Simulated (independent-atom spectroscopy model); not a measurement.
Simulated: specular X-ray reflectivity by Parratt recursion with Névot-Croce roughness and Henke factors; no beam divergence or background; θ is the grazing angle of incidence, not 2θ. Photon energy 8047.8 eV (λ = 1.5406 Å).

Q: A film of AlAs lies on InP (density 4.81 g/cm³, roughness 0.69 nm). What thickness, density and surface roughness give this curve?

```tsv
θ (°)	log₁₀ R
0.07	-0.01
0.09	-0.01
0.11	-0.01
0.13	-0.01
0.15	-0.02
0.17	-0.02
0.19	-0.03
0.21	-0.04
0.23	-0.05
0.25	-0.11
0.27	-0.65
0.29	-0.73
0.31	-0.78
0.33	-1.04
0.35	-2.19
0.37	-1.37
0.39	-1.46
0.41	-2.19
0.43	-2.08
0.45	-1.78
0.47	-2.00
0.49	-2.67
0.51	-2.39
0.53	-2.15
0.55	-2.34
0.57	-2.92
0.59	-2.77
0.61	-2.48
0.63	-2.58
0.65	-3.07
0.67	-3.18
0.69	-2.80
0.71	-2.79
0.73	-3.14
0.75	-3.53
0.77	-3.16
0.79	-3.01
0.81	-3.21
0.83	-3.69
0.85	-3.56
0.87	-3.27
0.89	-3.32
0.91	-3.68
0.93	-3.95
0.95	-3.60
0.97	-3.48
0.99	-3.68
1.01	-4.12
1.03	-3.98
1.05	-3.71
```

A: The curve was made with thickness 47.3 nm, density 3.48 g/cm³ and roughness 0.54 nm. In a fit the fringe spacing fixes the thickness, the fringe contrast the density (the film is lighter than the substrate, whose critical angle can dominate), and the decay at high angle the roughness. Three successive clear minima on this grid, from 0.83° to 1.01°, give λ/(2Δsin θ) ≈ 49 nm without a refraction correction.
